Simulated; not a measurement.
Relaxed C (space group R-3m):

```
C
1.0
    1.22764     0.70878     3.34924
   -1.22764     0.70878     3.34924
    0.00000    -1.41755     3.34924
C
2
Direct
  0.33335   0.33335   0.33335
  0.66665   0.66665   0.66665
```

In this cell atom 1 (C, nearest neighbour C at 1.418 Å; its periodic images, 2.5 Å or more away, move with it) is moved by s along Cartesian [111], unit vector (0.577, 0.577, 0.577); all other atoms and the cell stay fixed.

The numbers are results of r2SCAN+rVV10 (plane waves to 500 eV, PAW, scalar-relativistic), not measurements. k mesh 13×13×13 (Γ-centred), Fermi-Dirac smearing 0.05 eV. Energies are smeared free energies. Compression counts positive. F∥ is the force on the atom along that direction. C was relaxed with its symmetry unable to fall. The relaxation of C began in C2/m and ended in this group. This is one of several known forms of C; the measured ambient cells at hand have space group No. 194 or 225 or 227. The zero of ΔE is the undisplaced structure.

```
s (Å)   ΔE (meV/cell)  P (GPa)  F∥ (eV/Å)
------  -------------  -------  ---------
-0.140            442      6.3      6.424
-0.112            281      3.9      5.097
-0.084            157      2.2      3.776
-0.056             69      1.0      2.488
-0.028             17      0.2      1.229
0.000               0      0.0     -0.001
0.028              17      0.2          …
0.056              66      0.9     -2.340
0.084               …      1.9     -3.418
0.112               …      3.3     -4.442
0.140             395      5.1     -5.404
```

**Question.** Complete the blanks.

**Answer.** 
- 0.028, F∥ (eV/Å): -1.195
- 0.084, ΔE (meV/cell): 147
- 0.112, ΔE (meV/cell): 257

(A displaced cell: forces are minus the slopes of the energy, force constants its curvatures, and phonons follow from these.)
